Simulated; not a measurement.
Q: Name crystals whose computed values (DFT-PBE with PAW potentials) fall in these windows: B₀ by P(V) fit (GPa) 53 to 69; gap (eV) 0.15 to 0.20; electron conductivity mass (mₑ) 0.011 to 0.016.

A: 

| crystal | B₀ by P(V) fit (GPa) | gap (eV) | electron conductivity mass (mₑ) |
|---|---|---|---|
| GaAs, wurtzite | 60.0 | 0.17 | 0.014 |
Others may fit too.

Not the usual ambient phase: GaAs, wurtzite. The cell was relaxed under the symmetry of its start. Spin–orbit coupling is left out wherever it is not named.

Potentials: the later of the program's two PAW sets.
